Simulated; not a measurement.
Rb$_{2}$WO$_{2}$F$_{4}$:
Space group C2/m (No. 12); a = 10.603 Å, b = 5.891 Å, c = 4.817 Å, α = 90.00°, β = 91.41°, γ = 90.00°

```tsv
atom	site	symmetry	x	y	z
Rb	4i	m	0.1770	0.5000	0.3064
W	2a	2/m	0.0000	0.0000	0.0000
O	4i	m	0.1471	0.0000	0.1990
F	8j	1	0.4332	0.2649	0.2317
```
(The calculation used a cell of 9 atoms; values per cell refer to that cell.)

Relaxed at zero pressure with the unnamed program at the r²SCAN level (PAW).

### Question
The volume is raised by 9 % and shape and atoms relax at that volume. What pressure results, and how do the axes share the change?

### Answer
-1.8 GPa; a 2.3 %, b 2.6 %, c 3.9 %; the energy rises by 10 meV/atom.

### Question
The gap sampled on the k-mesh is 2.87 eV before. And after?

### Answer
2.89 eV.

### Question
Give the new structure.

### Answer

Space group C2/m (No. 12); a = 10.846 Å, b = 6.042 Å, c = 5.006 Å, α = γ = 90.00°, β = 92.01°

```
atom  site  symmetry       x       y       z
----  ----  --------  ------  ------  ------
Rb      4i         m  0.1777  0.5000  0.3049
W       2a       2/m  0.0000  0.0000  0.0000
O       4i         m  0.1451  0.0000  0.1910
F       8j         1  0.4361  0.2708  0.2250
```

The phase is kept; no other phase was compared at this pressure.

The workflow started from a Materials Project entry (that database holds measured and hypothetical structures alike); the Crystallography Open Database copy checked does not list it. Its standing as an ambient phase is unchecked. The cell was relaxed with r²SCAN under the symmetry of its start; its stability against distortions is not shown here. No spin polarisation was allowed. No Hubbard U is applied. Scalar-relativistic: spin–orbit coupling is off unless named, which matters more the heavier the elements.

Potentials: the later of the program's two PAW sets.
